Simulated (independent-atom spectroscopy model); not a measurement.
X-ray reflectivity of Ag / Si

Calculated: specular X-ray reflectivity by Parratt recursion with Névot-Croce roughness and Henke factors; no beam divergence or background; θ is the grazing angle of incidence, not 2θ. Photon energy 17479.3 eV; layers from the top.

```
layer  density (g/cm³)  thickness (nm)  roughness of its top (nm)
   Ag             8.97            3.86                        0.5
   Si             2.33       substrate                       0.57
```

```
θ (°)  log₁₀ R
  0.1    -0.02
 0.15    -0.48
  0.2    -0.81
 0.25    -1.13
  0.3    -1.47
 0.35    -1.84
  0.4    -2.27
 0.45    -2.78
  0.5    -3.44
 0.55    -4.20
  0.6    -4.07
 0.65    -3.83
  0.7    -3.78
 0.75    -3.84
  0.8    -3.99
 0.85    -4.21
  0.9    -4.51
 0.95    -4.89
    1    -5.37
 1.05    -5.85
  1.1    -5.98
 1.15    -5.88
  1.2    -5.85
 1.25    -5.91
  1.3    -6.05
 1.35    -6.26
  1.4    -6.53
 1.45    -6.86
  1.5    -7.24
 1.55    -7.62
  1.6    -7.87
 1.65    -7.98
  1.7    -8.06
 1.75    -8.18
  1.8    -8.35
 1.85    -8.57
  1.9    -8.84
```

The reflectivity stays below one half from 0.15° on. Away from its ends the grid shows 2 minima deeper than 0.02 in log₁₀ R, and log₁₀ R is -8.8 at 1.9°.
